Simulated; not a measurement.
**Question.** Free-standing sheets of NiSb2Te4, MnBi2Te4-type layer and Y2NO2, M2XT2 MXene (hcp sites)-type layer are relaxed with r²SCAN+D4 (plane waves, PAW). Aligned at the vacuum level, what band offsets and what type of junction result?

**Answer.** NiSb2Te4: VBM -4.35, CBM -4.13 eV; Y2NO2: VBM -6.55, CBM -4.74 eV. Valence offset 2.20 eV (NiSb2Te4 higher), conduction offset 0.61 eV (Y2NO2 lower): type III (broken gap).

Mismatch of the primitive lattice constants: 4.157 against 3.479 Å, 19.5 %.

Natural alignment of Kohn–Sham levels: no interface dipole, strain or quasiparticle shift.

Spin orders computed, not proven ground states: NiSb2Te4, MnBi2Te4-type layer ferromagnetic; Y2NO2, M2XT2 MXene (hcp sites)-type layer ferromagnetic. All cells were relaxed under the symmetry of their starts (and spin orders); stability against distortions was not tested throughout. Scalar-relativistic: spin–orbit coupling is off unless named, which matters more the heavier the elements. Constructed layers (a layer type filled with these elements): NiSb2Te4, MnBi2Te4-type layer; Y2NO2, M2XT2 MXene (hcp sites)-type layer.

Potentials: the later of the program's two PAW sets.
